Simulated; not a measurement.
## Li3Ga2Sb3: balancing the decomposition

All numbers below come from DFT PBE, scalar-relativistic, plane waves, PAW. All cells share a 420 eV cutoff and Γ-centred k meshes spaced at most about 0.3 Å⁻¹ (about 0.25 or finer for metals, 2π included). No spin polarisation.

Energies over the elements count from the elements' standard structures at the same level, with no fitted energy shifts.

These are static total energies at zero pressure. These runs have no spin–orbit coupling, which can matter for Sb.

A trial structure of Li3Ga2Sb3 (reached from: random cell; relaxed: space group Pm-3m (No. 221), a = 5.671 Å) has a formation energy of -0.035 eV/atom. At its composition the lowest mixture among the elements and 11 reference phases computed alike (others may be missing) consists of these:

```
        phase             source  ΔE_f (eV/atom)
 GaSb (F-43m)  Materials Project          -0.166
Li3Sb (Fm-3m)                COD          -0.644
```

**Question.** Write the balanced decomposition and find its energy per atom, per formula unit and per mole of formula units.

**Answer.** Balancing Li, Ga and Sb gives Li3Ga2Sb3 → 2 GaSb + Li3Sb. The left side holds 8 atoms, and the products take 4/8 (GaSb) and 4/8 (Li3Sb) of them. The mixture therefore lies at 4/8 × (-0.166) + 4/8 × (-0.644) = -0.405 eV/atom. The reaction energy is -0.405 − (-0.035) = -0.370 eV/atom. Times 8 atoms that is -2.960 eV per Li3Ga2Sb3, and times 96.485 it is -286 kJ per mole of Li3Ga2Sb3. Decomposition is downhill, so the trial structure is unstable against this mixture.
